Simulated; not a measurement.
How much do the gradients of Ca2Nb2O6F depend on the method?

Cell: an entry of the Crystallography Open Database (COD), ions relaxed with PBE at fixed cell.

Space group Fd-3m:1 (No. 227); a = 10.4205 Å.

```
site  Wyckoff  site symmetry       x       y       z
  Ca      16d           .-3m  0.1250  0.1250  0.6250
  Nb      16c           .-3m  0.6250  0.6250  0.1250
   O      48f           2.mm  0.2943  0.5000  0.0000
   F       8b           -43m  0.0000  0.0000  0.5000
```

One atom of each set is listed; the run and its k-mesh use a cell of 22 atoms with edges of 7.37, 7.37, 7.37 Å.

First run. The numbers come from a DFT calculation (PBE, plane waves and PAW, scalar-relativistic, 420 eV cutoff, Γ-centred 6×6×6 k-points, Fermi–Dirac smearing 0.05 eV).

```csv
site,V_zz (10²¹ V/m²),η
Ca,-0.87,0.00
Nb,8.96,0.00
O,-0.62,0.49
```

Second run. The same atoms and settings, except that the functional is r2SCAN and the cutoff is 500 eV.

(1) Given the first result, estimate the second.

Answers

(1) 

| site | V_zz | η | change of V_zz |
| --- | --- | --- | --- |
| Ca | -0.92 | 0.00 | -0.05 |
| Nb | 8.29 | 0.00 | -0.67 |
| O | -0.66 | 0.25 | -0.04 |

The largest change of V_zz is on Nb, from 8.96 to 8.29. In per cent, |V_zz| changes by -8 on Nb (all sites that start above 2). Where |V_zz| stays above 0.1, η moves most on O, from 0.49 to 0.25. Sites without a gradient aren't listed.

The run finds no gap above 0.1 eV (a metal, or nearly one), so the gradients can move by 10 % or more with the k-mesh. Without spin–orbit coupling (the program notes it for Nb) the gradients can shift by some per cent, and by up to a factor of two, as the program warns. Semilocal functionals can leave a metal where correlation in the d or f shell opens a gap in the real compound, and that would change the values at and beside Nb. The database positions were far from equilibrium, so the relaxed structure may not be the compound's real one.

Time and hardware: of two timed runs behind this (inputs of 22 atoms), the shorter took 1.7 min of wall time and the longer 2.6 min, on 2 threads of Intel Xeon at 2.5 GHz (Skylake/Cascade Lake). Launch command: `dft run input.yaml --threads 2 --pin off --max-ram 5120MiB --backend cpu --events-out ev --progress --plain --runs-dir out`. The hosts were shared with other jobs. The program was a development build.
